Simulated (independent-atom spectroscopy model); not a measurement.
## X-ray reflectivity of PbS / Ag / AlN / SrTiO₃

Model calculation of the specular X-ray reflectivity by Parratt recursion with Névot-Croce roughness and Henke factors; no beam divergence or background; θ is the grazing angle of incidence, not 2θ. Photon energy 17479.3 eV; layers from the top.

```
 layer  density (g/cm³)  thickness (nm)  roughness of its top (nm)
   PbS             7.12            18.2                       0.99
    Ag             9.19             2.4                        0.8
   AlN             3.06            52.4                       0.19
SrTiO₃             5.12       substrate                       0.77
```

(θ (°), log₁₀ R): (0.060, -0.04), (0.070, -0.05), (0.080, -0.06), (0.090, -0.07), (0.100, -0.08), (0.110, -0.09), (0.120, -0.11), (0.130, -0.15), (0.140, -0.18), (0.150, -0.24), (0.160, -0.39), (0.170, -0.65), (0.180, -1.31), (0.190, -1.21), (0.200, -1.25), (0.210, -1.04), (0.220, -1.29), (0.230, -1.65), (0.240, -2.05), (0.250, -2.96), (0.260, -2.12), (0.270, -1.97), (0.280, -1.64), (0.290, -1.78), (0.300, -1.99), (0.310, -2.07), (0.320, -2.70), (0.330, -4.63), (0.340, -3.38), (0.350, -2.46), (0.360, -2.28), (0.370, -2.38), (0.380, -2.28), (0.390, -2.37), (0.400, -2.79), (0.410, -3.09), (0.420, -3.22), (0.430, -3.19), (0.440, -3.15), (0.450, -2.96)

The reflectivity stays below one half from 0.16° on. Away from its ends the grid shows 6 minima deeper than 0.02 in log₁₀ R, and log₁₀ R is -3.0 at 0.45°. Above the critical angle this step would barely resolve the fastest fringes.
